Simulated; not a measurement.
SiNF:
```
CELL_PARAMETERS angstrom
      2.90847     0.00000     0.00000
      0.00000     5.01436     0.00000
      0.00000     0.00000     4.84549
ATOMIC_POSITIONS crystal
  Si 0.00000 0.38988 0.99022
  N  0.50000 0.48057 0.82185
  F  0.00000 0.07223 0.02127
  Si 0.50000 0.61012 0.49022
  N  0.00000 0.51943 0.32185
  F  0.50000 0.92777 0.52127
```

Relaxed with PBE+D3(BJ). Special points in fractions of this cell's reciprocal vectors: Γ (0.000, 0.000, 0.000); X (0.500, 0.000, 0.000); S (0.500, 0.500, 0.000); Y (0.000, 0.500, 0.000); Z (0.000, 0.000, 0.500); U (0.500, 0.000, 0.500); R (0.500, 0.500, 0.500); T (0.000, 0.500, 0.500).

Problem. List the band energies nearest the valence-band maximum at these points for plane-wave PAW PBE+D3(BJ).

Solution. In eV from the valence-band maximum; about four levels below and three above (degenerate sets whole), none deeper than 8.9 eV; points with the same levels are listed once.

```json
[
 {"k": "Γ", "below": "-2.29 -2.15 -2.07 -0.14", "above": "5.18 5.18 6.96"},
 {"k": "X", "below": "-3.35 -3.35 -0.95 -0.95", "above": "6.97 6.97 9.23 9.23"},
 {"k": "S", "below": "-3.45 -3.45 -0.83 -0.83", "above": "6.93 6.93 8.89 8.89"},
 {"k": "Y", "below": "-2.64 -2.63 -2.19 0.00", "above": "5.16 6.26 6.40"},
 {"k": "Z", "below": "-2.55 -2.55 -1.54 -1.54", "above": "6.15 6.15 8.09 8.09"},
 {"k": "U", "below": "-2.65 -2.65 -0.63 -0.63", "above": "5.89 5.89 7.26 7.26"},
 {"k": "R", "below": "-3.01 -3.01 -0.67 -0.67", "above": "5.79 5.79 6.88 6.88"},
 {"k": "T", "below": "-2.62 -2.62 -1.60 -1.60", "above": "6.17 6.17 8.15 8.15"}
]
```

Space group Pmn2_1. The start of the workflow was typed in or built on a structure type; neither database checked (COD, Materials Project) lists it. Its standing as an ambient phase is unchecked. The cell was relaxed with PBE+D3(BJ) under the symmetry of its start; its stability against distortions is not shown here. The volume moved by -38 % from the start of the relaxation.

Potentials: the earlier of the program's two PAW sets.
